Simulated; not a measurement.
**Competing defect configurations in cubic perovskite BaZrO3, charge 0**

Calculated with an electronic-structure code (density functional theory, PAW, plane waves); no spin–orbit coupling unless a column names it. Supercell Ba8Ti2Zr6O24, charge 0, a = 8.362 Å, b = 8.362 Å, c = 8.362 Å, α = 90.00°, β = 90.00°, γ = 90.00°, the single k point (¼, ¼, ¼) without its symmetry partners. All starts hold the same atoms, so total energies compare directly. Each was relaxed with PBEsol in a fixed cell; other functionals are single points on PBEsol atoms.

Starts (places in fractions of the cell):
- start 1: Ti started on a Zr site and Ti started on a Zr site, 5.91 Å apart on the ideal sites at (0.250, 0.250, 0.250; 0.250, 0.750, 0.750)
- start 2: Ti started on a Zr site and Ti started on a Zr site, 4.18 Å apart on the ideal sites at (0.250, 0.250, 0.250; 0.250, 0.250, 0.750)
- start 3: Ti started on a Zr site and Ti started on a Zr site, 7.24 Å apart on the ideal sites at (0.250, 0.250, 0.250; 0.750, 0.750, 0.750)

Problem. Which start is likely to end lowest, and by about how much?

Solution. PBEsol: start 2, by 0.10 eV over the next; HSE06: start 2, by 0.15 eV over the next.

| start | PBEsol energy above the lowest (eV) | HSE06 energy above the lowest (eV) | moment (μB; PBEsol, HSE06) | nearest atoms at the end (Å) |
| --- | --- | --- | --- | --- |
| start 1 | 0.10 | 0.15 | 0 (no spin) | O 1.89, O 1.93, O 1.93, O 2.14 |
| start 2 | 0.00 | 0.00 | 0 (no spin) | O 1.81, O 1.93, O 1.93, O 2.12 |
| start 3 | 0.14 | 0.18 | 0 (no spin) | O 1.90, O 1.90, O 1.90, O 2.16 |

The functionals agree on the lowest. By HSE06 the Boltzmann weight of the second against the lowest is about 0.2 at 1000 K, before site counts and vibrations. In start 2 the two lie half a cell apart, so each meets a partner on both sides.

Nearest atoms count from the first placed atom, else from the first vacant site. Each end is a point of small forces, not tested as a minimum, and a lower structure may exist that no start reached. The ideal cubic host may itself distort, and open points of one kind can be equal by symmetry.

Wall time of the runs with 40 atoms in the input: PBEsol relaxation (3 runs), 6.6 to 12 s each; HSE06 single point (3 runs), 12 to 13 s each. They ran on one NVIDIA H100 GPU, with 4 threads of AMD EPYC 7R13. Launch command: `dft run in.yaml --threads 4 --pin off --max-ram 42750MiB --runs-dir r --events-out ev --progress --plain --backend cuda --devices 0, --max-vram 37GiB`. Each time covers all that its run computed. The machines were shared, so the times are rough. The program was a development build.
